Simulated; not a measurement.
A starting guess for AlRu2C:

```xyz
8
Lattice="2.8851 0.0000 0.0000 -1.4426 2.4986 0.0000 0.0000 0.0000 12.8690" Properties=species:S:1:pos:R:3 pbc="T T T"
Al     1.4426     0.8329     3.2172
Al     0.0000     1.6657     9.6517
Ru     0.0000     1.6657     5.3399
Ru     1.4426     0.8329     7.5291
Ru     1.4426     0.8329    11.7744
Ru     0.0000     1.6657     1.0946
C      0.0000     0.0000     6.4345
C      0.0000     0.0000     0.0000
```

Task: What pressure and largest force component does PBE (plane waves, PAW) find here?

Result: 28.7 GPa and 3.12 eV/Å.

Task: Cell and atoms are relaxed under the start's symmetry. What changes?

Result: The volume grows by 4.7 % and the energy changes by -141 meV/atom; space group P6_3/mmc. Structure at the end of this first relaxation, on a coarse k-mesh:
```xyz
8
Lattice="2.8875 0.0000 0.0000 -1.4437 2.5006 0.0000 0.0000 0.0000 13.4544" Properties=species:S:1:pos:R:3 pbc="T T T"
Al     1.4437     0.8335     3.3636
Al     0.0000     1.6671    10.0908
Ru     0.0000     1.6671     5.4379
Ru     1.4437     0.8335     8.0165
Ru     1.4437     0.8335    12.1651
Ru     0.0000     1.6671     1.2893
C      0.0000     0.0000     6.7272
C      0.0000     0.0000     0.0000
```

The start of the workflow was typed in or built on a structure type; neither database checked (COD, Materials Project) lists it. Its standing as an ambient phase is unchecked. Symmetry was held in the PBE relaxation; its stability against distortions is not shown here. No spin polarisation was allowed.

Potentials: the earlier of the program's two PAW sets.
